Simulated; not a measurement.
Relaxed-ion elastic tensor of C in space group R-3m (No. 166; C on 6c, C on 6c, C on 6c) in GPa (Voigt order), the unnamed program at the PBEsol level (PAW); density 3.55 g/cm³, 5.62 Å³ per atom.

```
 1200    107   34.3   17.5    0.0    0.0
  107   1200   34.3  -17.5    0.0    0.0
 34.3   34.3   1290    0.0    0.0    0.0
 17.5  -17.5    0.0    474    0.0    0.0
  0.0    0.0    0.0    0.0    474   17.5
  0.0    0.0    0.0    0.0   17.5    548
```

Question: Is the crystal mechanically stable?

Answer: Yes: the smallest eigenvalue of C is 470 GPa.

Question: Work out the Voigt, Reuss and Hill averages.

Answer: K_V = 450, K_R = 450, K_H = 450; G_V = 534, G_R = 528, G_H = 531 GPa.

Question: Give Young's modulus, Poisson's ratio, Pugh's ratio and the universal anisotropy index.

Answer: E = 9KG/(3K + G) = 1140 GPa; ν = 0.08; K/G = 0.85 (brittle by the Pugh limit of 1.75); A_U = 5G_V/G_R + K_V/K_R − 6 = 0.06.

Question: Estimate the sound speeds and the Debye temperature.

Answer: v_l = √((K + 4G/3)/ρ) = 18100 m/s, v_t = √(G/ρ) = 12200 m/s, mean 13300 m/s; Θ = (h/k)(3n/4πV)^(1/3) v_m = 2240 K.

Question: How much does each axis shrink under pressure?

Answer: Linear compressibilities β_i = Σ_j S_ij (j = 1 to 3): x 0.74, y 0.74, z 0.73 per TPa.

The start of the workflow was typed in or built on a structure type; the Crystallography Open Database files this formula in space group No. 166, but the cells were not matched. It is not the phase usual at ambient conditions (space group No. 194, 227). Symmetry was held in the PBEsol relaxation; whether a distortion lowers the energy is not shown.

Potentials: the earlier of the program's two PAW sets. The files were generated under PBE; for other functionals the program regenerates the frozen cores, and for LDA and PBEsol the local potential too.
